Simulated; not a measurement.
GaN (rock salt, space group No. 225) at seven volumes, DFT-PBEsol with PAW potentials, scaled uniformly. One row is withheld.

| V (Å³/atom) | P (GPa) |
|---|---|
| 8.548 | 27.18 |
| 8.830 | 16.58 |
| 9.111 | 7.60 |
| 9.393 | 0.00 |
| 9.675 | -6.41 |
| 9.957 | -11.84 |
| 10.239 | ? |

Problem. Fit the shown pressures and predict the withheld one.

Solution. P = (3/2)B₀(x^(7/2) − x^(5/2))[1 + (3/4)(B′ − 4)(x − 1)] with x = (V₀/V)^(2/3). Least squares on the six rows gives V₀ = 9.394 Å³/atom, B₀ = 232 GPa, B′ = 4.57. At V = 10.239, x = 0.9442 and P = -16.42 GPa. The run itself gave -16.40 GPa.

Space group Fm-3m (rock salt). This is a known high-pressure phase of the composition, computed here at zero pressure and temperature. Symmetry was held in the PBEsol relaxation; its stability against distortions is not shown here.

Potentials: the earlier of the program's two PAW sets. The files were generated under PBE; for other functionals the program regenerates the frozen cores, and for LDA and PBEsol the local potential too.
